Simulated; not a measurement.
Convex hull of Be–S–F

All numbers below come from DFT PBE, scalar-relativistic, plane waves, PAW. Settings: cutoff 420 eV, Γ-centred meshes spaced at most about 0.3 Å⁻¹, and about 0.25 Å⁻¹ or finer for metals (2π included), Gaussian smearing. Spin is collinear in cells that carry moments; the others ran without spin or lost their moments.

Formation energies are uncorrected and refer to the elements' standard structures at the same level (F₂ as a molecule).

These are static total energies at zero pressure. No dispersion correction is applied, so the spacing and binding between layers, chains or molecules are poorly described (Be2S Pnma, Be2S3 Pmm2, BeS2 P-42_1m, BeS5 P4/mmm, Be2F P-42_1m and others). Kohn–Sham gaps at this level usually fall short of measured ones. The zero gap of Be3S2F2 P6/mmm, Be3SF4 Pm-3m may come from the functional, which often closes small gaps. In Be4F7 Cmmm an odd number of electrons in the primitive cell allows no gap without spin; a larger cell or a magnetic state could open one. A magnetic state wasn't ruled out in cells without spin, among them Be3F4 P-43m, Be4F7 Cmmm. The reference form of S is held partly by dispersion forces, which this level lacks. Another magnetic order may lie lower.

Database cells and invented structures were relaxed alike (other known phases may be missing); the table has the lowest at each composition. The Crystallography Open Database lists cells of BeF2, SF6 in space groups or compositions that no row was matched to. With those missing, distances from the hull are lower bounds, and a phase on this hull needn't be on the true one. Materials Project cells can be hypothetical. The lowest database cell of S (-0.001) lies slightly below the reference, and the hull starts from that value.

```tsv
phase	lowest structure	reached from	V (Å³/atom)	ΔE_f (eV/atom)	above hull (eV/atom, at least)	gap on mesh (eV)	sum of site moments (μB/atom)
Be7S	Amm2 (No. 38)	a relaxed cell, shaken at random and relaxed again	9.8	0.134	0.401	0.00	-
Be6S	C222 (No. 21)	a relaxed cell, shaken at random and relaxed again	10.2	0.023	0.328	0.00	-
Be4S	P-43m (No. 215)	SnI4 type (P-43m)	11.6	0.230	0.658	0.00	-
Be3S	Cm (No. 8)	a relaxed cell, shaken at random and relaxed again	12.9	-0.030	0.506	0.00	-
Be2S	Pnma (No. 62)	a cell proposed by chemical analogy	15.1	-0.337	0.377	0.00	-
Be3S2	Imm2 (No. 44)	4-connected net, two elements spread over the vertices, changed on relaxing	16.1	-0.482	0.374	0.00	-
BeS	F-43m (No. 216)	a cell as deposited in COD	14.5	-1.070	0.000	3.15	-
Be2S3	Pmm2 (No. 25)	random cell with space group Pmm2	20.8	-0.286	0.571	0.00	-
Be3S5	I-4m2 (No. 119)	a cell proposed by chemical analogy	17.4	-0.518	0.285	0.40	-
BeS2	P-42_1m (No. 113)	a cell proposed by chemical analogy	21.5	-0.586	0.128	2.41	-
BeS3	Fm-3m (No. 225)	BiF3 (D0_3) type (Fm-3m)	14.2	0.903	1.438	0.00	-
BeS5	P4/mmm (No. 123)	random cell	34.9	0.314	0.672	0.00	-
Be2F	P-42_1m (No. 113)	random cell with space group P2_1	11.7	-1.026	0.603	0.00	-
Be3F2	P-3m1 (No. 164)	Mg2C3 type (C2/m), changed on relaxing	9.9	-1.410	0.544	0.00	-
BeF	Imma (No. 74)	random cell with space group Ima2	10.5	-1.692	0.751	0.00	-
Be3F4	P-43m (No. 215)	Ge3As4 type (P-43m)	11.0	-1.709	1.082	0.00	-
Be4F7	Cmmm (No. 65)	3-, 4-connected net, bridging atoms on its edges, bridges bent	20.3	-2.817	0.291	0.00	-
BeF2	I-42d (No. 122)	4-connected net, bridging atoms on its edges, bridges bent, changed on relaxing	13.7	-3.256	0.000	8.19	-
BeF3	Fmmm (No. 69)	random cell with space group Fmmm	21.2	-1.972	0.471	2.97	-
SF6	Im-3m (No. 229)	a Materials Project cell	17.6	-1.750	0.000	6.05	-
Be3S2F2	P6/mmm (No. 191)	random cell	23.2	-0.101	1.906	0.00	0.11
Be3SF4	Pm-3m (No. 221)	Mg3VO4 type (Pm-3m)	12.0	-0.214	2.496	0.00	-
```

On the hull of the phases computed: BeS, BeF2, SF6. The deepest is BeF2 at -3.256 eV/atom. Invented structures that reach it: BeF2.

BeS2 in this cell would release 128 meV/atom by parting into 33.3 % S + 66.7 % BeS (shares of atoms). Be3S5 in this cell would release 285 meV/atom by parting into 25.0 % S + 75.0 % BeS (shares of atoms). Be4F7 in this cell would release 291 meV/atom by parting into 4.5 % Be + 95.5 % BeF2 (shares of atoms). Some candidate types were left out of the draw beforehand, so a known form may be missing.
